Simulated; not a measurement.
Question: Monolayer Au (flat honeycomb-type, P6/mmm in the vacuum cell, 2 atoms) is relaxed with plane-wave PAW PBE. What in-plane lattice constant results?

Answer: a = 4.475 Å.

Electronic character: metallic. Work function: 5.84 eV. Gap with spin–orbit coupling: none. Highest zone-centre frequency: 161 cm⁻¹. Dynamical stability at Γ: no clearly imaginary mode.

The layer was typed in or built on a layer type; whether it exists free-standing was not checked. It is flat by the symmetry kept. The PBE relaxation kept the symmetry of its start. As this level gives no gap, phonon frequencies hold no LO–TO term and depend on the k-mesh and smearing (Fermi–Dirac, 0.1 eV here). Scalar-relativistic: spin–orbit coupling is off unless named, which matters more the heavier the elements.

Potentials: the later of the program's two PAW sets.
